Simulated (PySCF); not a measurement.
## H3Si2⁺ cation (charge +1, run as a singlet; connectivity [Si][SiH3], charge not shown in the SMILES): properties at several levels of theory

| quantity | value | level | conditions |
|---|---|---|---|
| highest occupied level | -12.82 eV | B3LYP/def2-TZVPD, PySCF | [1] |
| highest occupied level | -12.18 eV | r2SCAN/def2-TZVPD, PySCF | [1] |
| mean static polarisability | 53.0 bohr³ | B3LYP/def2-TZVPD, PySCF | [1] |
| mean static polarisability | 53.6 bohr³ | r2SCAN/def2-TZVPD, PySCF | [1] |
| orbital gap | 2.95 eV | B3LYP/def2-TZVPD, PySCF | [1] |
| orbital gap | 1.74 eV | r2SCAN/def2-TZVPD, PySCF | [1] |

[1] gas phase, geometry PBE0-D3(BJ)/def2-TZVP.

Read each number with its level of theory.
